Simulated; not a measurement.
## Which starts lead to the lowest TePt₂ cell?

Theory: DFT PBE, scalar-relativistic, plane waves, PAW. The screen uses 420 eV, coarse Γ-centred meshes (up to 0.6 Å⁻¹ on the start cell), Gaussian smearing of 0.2 eV, tolerances of 0.08 eV/Å and 0.8 GPa and 16 steps at most, with the symmetry of each start kept. No spin polarisation. Energies are free energies per atom, good to about 0.1 eV/atom between metallic cells, end volumes are rough, and groups of ends are read at 0.1 Å.

The candidates are structure types from databases with the species swapped, cells proposed by chemical analogy and random cells on Wyckoff sites, with guessed sizes.

| # | made from | sites | V start (Å³/atom) |
| --- | --- | --- | --- |
| 1 | random sites (F-43m) | Te 4d; Pt 4a, 4c | 24.2 |
| 2 | Si2W cell (I4/mmm) | Te 2a; Pt 4e | 18.9 |
| 3 | proposed by analogy (Pnma) | Te 4c; Pt 4c, 4c | 21.1 |
| 4 | VB2 cell (P6/mmm) | Te 1a; Pt 2d | 18.1 |
| 5 | random sites (P6/mmm) | Te 1a; Pt 2c | 25.5 |
| 6 | proposed by analogy (P-62m) | Te 1b, 2c; Pt 3f, 3g | 21.2 |
| 7 | random sites (P6mm) | Te 1a; Pt 2b | 21.9 |
| 8 | WS2 cell (P-6m2) | Te 1a; Pt 2h | 29.7 |
| 9 | random sites (P4/nmm) | Te 2a; Pt 2c, 2b | 26.5 |
| 10 | RhPb2 cell (I4/mcm) | Te 4a; Pt 8h | 19.1 |
| 11 | random sites (F-43m) | Te 4d; Pt 4b, 4c | 24.5 |
| 12 | SnO2 cell (P4_2/mnm) | Te 2a; Pt 4f | 18.0 |
| 13 | proposed by analogy (Pmma) | Te 2e; Pt 2e, 2f | 21.2 |
| 14 | random sites (Fd-3m) | Te 8a; Pt 16c | 21.3 |
| 15 | ZnPd2 cell (P4/mmm) | Te 2h; Pt 2g, 1b, 1c | 21.6 |
| 16 | random sites (Fm-3m) | Te 4b; Pt 8c | 21.8 |
| 17 | random sites (P4/mmm) | Te 1a; Pt 2g | 24.1 |
| 18 | Sc2Sb cell (P4/nmm) | Te 2c; Pt 2a, 2c | 23.0 |
| 19 | proposed by analogy (P4/nmm) | Te 2c; Pt 2a, 2c | 21.2 |
| 20 | proposed by analogy (I4/mmm) | Te 2a; Pt 4e | 21.2 |
| 21 | random sites (P6/mmm) | Te 1b; Pt 2e | 23.6 |
| 22 | random sites (P6/mmm) | Te 1a; Pt 2e | 26.1 |
| 23 | random sites (R-3m) | Te 3b; Pt 6c | 22.3 |
| 24 | proposed by analogy (P6_3/mmc) | Te 2c; Pt 2d, 2a | 21.2 |

Task: Rank the ends, and say which starts fall together.

Result: The lowest end has space group Pmma (No. 51) and 24.0 Å³/atom; only candidate 13 reaches it. The lowest start before relaxing, candidate 13, is that one. 1 other end lies within 0.1 eV/atom of it, so the top isn't resolved yet.

```tsv
#	E start (eV/atom)	E end (eV/atom)	end group	V end (Å³/atom)	finished	same end as
13	0.08	0.00	Pmma	24.0	yes	-
3	0.40	0.06	Pnma	18.8	yes	-
10	0.71	0.15	I4/mcm	19.9	yes	-
19	0.29	0.17	P4/nmm	19.2	yes	-
18	0.55	0.17	P4/nmm	19.2	yes	19
2	0.21	0.19	I4/mmm	18.5	yes	-
20	0.45	0.19	I4/mmm	18.4	yes	2
15	0.59	0.20	P4/mmm	18.8	yes	-
9	4.02	0.20	P4/nmm	21.1	yes	-
11	0.41	0.25	F-43m	21.1	yes	-
1	0.38	0.25	F-43m	21.3	yes	11
24	0.46	0.26	P6_3/mmc	18.6	yes	-
16	0.29	0.28	Fm-3m	21.0	yes	-
23	1.59	0.28	R-3m	20.8	yes	-
6	0.42	0.29	P-62m	18.8	yes	-
7	1.40	0.44	P6mm	24.2	yes	-
4	1.18	0.48	P6/mmm	20.1	yes	-
12	1.57	0.49	P4_2/mnm	23.6	yes	-
22	2.57	0.51	P6/mmm	19.8	yes	-
21	1.40	0.51	P6/mmm	19.8	yes	22
17	2.79	0.59	P4/mmm	21.4	yes	-
5	12.31	0.71	P6/mmm	18.9	stopped early	-
8	10.80	0.90	P-6m2	35.6	yes	-
14	20.22	1.30	Fd-3m	64.5	yes	-
```

Energies count from the lowest end; groups are read at 0.1 Å. Cells stopped early, at the step cap or the time limit, are upper bounds. Ends are matched loosely, so a merged end can be a slightly distorted copy, and ends listed apart can be strained forms of one structure.

No dispersion correction is applied, so the spacing and binding between layers, chains or molecules are poorly described (Pmma), and this can change margins and order among such cells. These runs have no spin–orbit coupling, which can matter for Pt and Te. The runs shown took about 23 CPU minutes on Intel(R) Xeon(R) Processor @ 2.70GHz, a shared host. Some candidate types were left out of the draw beforehand, so a known form may be missing.
